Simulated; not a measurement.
MoPt (L1₀ or tetragonal B2, P4/mmm), DFT-PBEsol with PAW potentials, all energies at zero smearing, with the estimated change up to a 700 eV cutoff added, with one set of potentials and settings (totals compare only within such a set). Cell of 2 atoms (1 Pt, 1 Mo): -17283.466 eV.

```tsv
element	reference phase	E (eV/atom)
Pt	Fm-3m, 1 atoms in the cell	-12385.3838
Mo	Im-3m, 1 atoms in the cell	-4897.5018
```

Formation energy per atom, worked out: (-17283.466 − 1×(-12385.3838) − 1×(-4897.5018))/2 = -0.290 eV/atom (-28 kJ per mol of atoms), at 0 K, without zero-point energy or fitted corrections.

The start of the workflow was typed in or built on a structure type; neither database checked (COD, Materials Project) lists it. Whether it is the stable phase at ambient conditions was not checked. The PBEsol relaxation kept the symmetry of its start; of distortions, only those at the zone centre were tested. No spin polarisation was allowed. The references are the lowest solids computed at this level, not always the standard phases. Spin–orbit coupling is left out wherever it is not named.

Potentials: the earlier of the program's two PAW sets. The files were generated under PBE; for other functionals the program regenerates the frozen cores, and for LDA and PBEsol the local potential too.
